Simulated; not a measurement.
Problem. Each is relaxed and computed with DFT-r²SCAN with PAW potentials. Which is the only metal?
A) Mg2BBrN2, C2/c (Mg on 8f, B on 4e, Br on 4e, N on 8f)
B) TiB2, P6/mmm (Ti on 1a, B on 2d)
C) BaTiB2O6, R-3 (Ba on 3a, Ti on 3b, B on 6c, O on 18f)
D) BaTiO3, cubic perovskite

Solution. B, TiB2, P6/mmm (Ti on 1a, B on 2d). TiB2: metal; BaTiB2O6: gap 2.91 eV; BaTiO3: gap 2.17 eV (indirect); Mg2BBrN2: gap 3.97 eV (indirect). Not the usual ambient phase: BaTiO3, cubic perovskite. Standing as an ambient phase not checked: BaTiB2O6, R-3 (Ba on 3a, Ti on 3b, B on 6c, O on 18f); Mg2BBrN2, C2/c (Mg on 8f, B on 4e, Br on 4e, N on 8f). Unstable at this level: BaTiO3, cubic perovskite. All cells were relaxed under the symmetry of their starts (and spin orders); stability against distortions was not tested throughout. Rows with no word on spin ran without spin polarisation. Spin–orbit coupling is left out wherever it is not named.

Potentials: the later of the program's two PAW sets.
